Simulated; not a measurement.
Task: TaRu (CsCl type, Pm-3m) is relaxed with PBE in a plane-wave PAW code. What lattice parameters of the conventional cell result?

Result: a = 3.173 Å.

The workflow started from an entry of the Crystallography Open Database (COD), which files this formula under 2 space groups. Whether it is the stable phase at ambient conditions was not checked. Symmetry was held in the PBE relaxation; its stability against distortions is not shown here. The run is not spin-polarised. Spin–orbit coupling is left out wherever it is not named.

Potentials: the later of the program's two PAW sets.
